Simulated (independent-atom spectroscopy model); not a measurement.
# Angle-resolved photoemission from 3.3 nm Hf on GaAs

Simulated: angle-resolved photoelectron peak ratio of a uniform film on a substrate, with effective attenuation lengths from TPP-2M inelastic mean free paths (nominal band gaps) corrected for elastic scattering by the single-scattering albedo, Dirac-Hartree-Slater cross sections, magic-angle geometry in the dipole approximation. Angles are from the surface normal. Film Hf (12.53 g/cm³) on GaAs (5.32 g/cm³), photon energy 1486.7 eV, peaks Hf 4d5/2 (film) and Ga 2p3/2 (substrate).

Attenuation lengths: 1.87 nm for the film peak in the film, 0.823 nm for the substrate peak in the film and 0.826 nm in the substrate.

The ratio is R = R∞·[1 − exp(−d/(L_f cos θ))]/exp(−d/(L_s cos θ)), with L_f and L_s the first two lengths and R∞ = 1.794 the ratio of the bulk signals, which holds the third.

```tsv
emission angle (°)	film/substrate ratio
0	81.9
10	87.6
20	108
30	160
```
